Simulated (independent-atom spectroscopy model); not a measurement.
# Data sheet for YbVO₄ from an independent-atom model

Density 6.195 g/cm³ (from a cell in the Crystallography Open Database); formula mass 288 g/mol; mass fractions Yb 60.1 %, V 17.7 %, O 22.2 %.

**Electron-excited X-ray lines.** Calculated thin-foil intensities (RBEB ionisation, xraylib yields and rates) for an ideal detector. Only a fixed set of main lines is modelled (Kα, Kβ; from Sc Lℓ, Lη, Lα, Lβ1-4,6,15, Lγ1-3; from Gd Mα and Mβ, which are rough), and Siegbahn partners within 80 eV are merged at their weighted mean. Lines under 0.5 % are left out.

Conditions: 300 keV beam, spectrum up to 40 keV.

Peaks as energy (keV) (assignment, relative intensity): 0.446 (V Lℓ, 4.8), 0.454 (V Lη, 1.6), 0.511 (V Lα1,2, 19.0), 0.518 (V Lβ1, 6.6), 0.525 (O Kα1,2, 100.0), 0.590 (V Lβ3,4, 1.7), 1.522 (Yb Mα1,2, 82.7), 1.570 (Yb Mβ, 21.4), 4.950 (V Kα1,2, 52.8), 5.427 (V Kβ1,3, 7.0), 6.545 (Yb Lℓ, 2.3), 7.411 (Yb Lα1,2, 52.2), 7.580 (Yb Lη, 0.59), 8.313 (Yb Lβ4, 4.3), 8.402 (Yb Lβ1, 22.0), 8.456 (Yb Lβ6, 0.54), 8.537 (Yb Lβ3, 5.7), 8.757 (Yb Lβ2,15, 8.9), 9.780 (Yb Lγ1, 3.9), 10.121 (Yb Lγ2,3, 2.5).

**Photon attenuation.** Mixture-rule values, computed from tabulated elemental coefficients (Elam et al. 2002): photoabsorption, coherent and incoherent scattering.

```csv
hν (keV),μ/ρ (cm²/g),half-value layer (mm),photo (%),coherent (%),incoherent (%)
2.8,1297,0.000863,99.5,0.5,0.0
5,310.5,0.00360,98.5,1.5,0.0
8.048,126.6,0.00884,97.3,2.6,0.1
100,2.418,0.463,90.8,4.4,4.8
140.5,1.039,1.08,83.7,5.6,10.7
176,0.6131,1.83,76.5,6.3,17.2
300,0.2152,5.20,51.4,6.7,41.9
313,0.2011,5.56,49.1,6.7,44.2
356,0.1660,6.74,42.5,6.3,51.2
511,0.1078,10.4,26.4,4.9,68.7
```

**Photoelectron survey.** Simulated survey. Each area is atoms × Dirac-Hartree-Slater cross section × dipole angular factor (unpolarised light) × TPP-2M mean free path, with flat transmission and tabulated elemental binding energies, so there are no chemical shifts. The TPP-2M gap parameter is set to 0, which shortens the paths if the solid is an insulator. Listed are full shells bound by more than 14 eV, with kinetic energy above 150 eV and area above 1 % of the strongest (a doublet is listed only if both partners pass the cuts on binding and kinetic energy, and then whole if its stronger partner passes 1 %); Auger lines and the 2s levels of N, O and F are left out, and shallow levels are bands in real solids.

Conditions: photon energy 1486.7 eV, 54.7° between source and analyser.

```
binding energy (eV)  assignment  relative intensity
               24.1    Yb 5p3/2                 7.0
               30.3    Yb 5p1/2                 3.4
               37.2        V 3p                11.6
               52.0       Yb 5s                 3.6
               66.3        V 3s                 6.2
              182.4    Yb 4d5/2                87.9
              191.2    Yb 4d3/2                60.8
              339.7    Yb 4p3/2                46.0
              388.7    Yb 4p1/2                19.2
              480.5       Yb 4s                15.5
              512.1     V 2p3/2                54.1
              519.8     V 2p1/2                27.8
              532.0        O 1s               100.0
              626.7        V 2s                28.7
```
